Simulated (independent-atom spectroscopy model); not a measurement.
X-ray reflectivity of SnO₂ / Al / InP / Si

Simulated: specular X-ray reflectivity by Parratt recursion with Névot-Croce roughness and Henke factors; no beam divergence or background; θ is the grazing angle of incidence, not 2θ. Photon energy 8047.8 eV; layers from the top.

| layer | density (g/cm³) | thickness (nm) | roughness of its top (nm) |
| --- | --- | --- | --- |
| SnO₂ | 6.6 | 7.89 | 0.73 |
| Al | 2.36 | 29.5 | 0.92 |
| InP | 4.58 | 28.1 | 0.23 |
| Si | 2.33 | substrate | 0.66 |

| θ (°) | log₁₀ R |
| --- | --- |
| 0.06 | -0.01 |
| 0.07 | -0.02 |
| 0.08 | -0.02 |
| 0.09 | -0.02 |
| 0.1 | -0.02 |
| 0.11 | -0.03 |
| 0.12 | -0.03 |
| 0.13 | -0.03 |
| 0.14 | -0.03 |
| 0.15 | -0.04 |
| 0.16 | -0.04 |
| 0.17 | -0.05 |
| 0.18 | -0.05 |
| 0.19 | -0.05 |
| 0.2 | -0.06 |
| 0.21 | -0.07 |
| 0.22 | -0.08 |
| 0.23 | -0.10 |
| 0.24 | -0.23 |
| 0.25 | -0.13 |
| 0.26 | -0.10 |
| 0.27 | -0.12 |
| 0.28 | -0.18 |
| 0.29 | -0.38 |
| 0.3 | -0.54 |
| 0.31 | -0.29 |
| 0.32 | -0.29 |
| 0.33 | -0.33 |
| 0.34 | -0.35 |
| 0.35 | -0.38 |
| 0.36 | -0.45 |
| 0.37 | -0.61 |
| 0.38 | -0.79 |
| 0.39 | -0.77 |
| 0.4 | -0.69 |
| 0.41 | -0.69 |
| 0.42 | -0.74 |
| 0.43 | -0.81 |
| 0.44 | -0.85 |
| 0.45 | -0.87 |

The reflectivity stays below one half from 0.33° on. Away from its ends the grid shows 3 minima deeper than 0.02 in log₁₀ R, and log₁₀ R is -0.9 at 0.45°.
